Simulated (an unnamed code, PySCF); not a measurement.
Question: A design asks for mean static polarisability 71 to 99 bohr³ (r2SCAN/def2-TZVPD, PySCF); atomisation energy De 64 to 110 kcal/mol (CCSD(T)/CBS(def2-TZVPPD,def2-QZVPPD), the unnamed code); vertical ionisation energy (to the doublet) 7.7 to 10 eV (CCSD(T)/CBS(def2-TZVPPD,def2-QZVPPD), the unnamed code). Which of the computed substances qualify?

Answer: One answer among several that fit: 

```json
[
 {"substance": "IIn (SMILES [In][I])", "mean static polarisability": "84.3 bohr³", "atomisation energy De": "85.0 kcal/mol", "vertical ionisation energy (to the doublet)": "8.78 eV", "conditions": "gas phase, geometry PBE0-D3(BJ)/def2-TZVP; geometry B3LYP-D3(BJ)/def2-TZVP (unnamed code). Frozen core, no spin-orbit coupling"}
]
```

Stability and synthesis are not judged here.
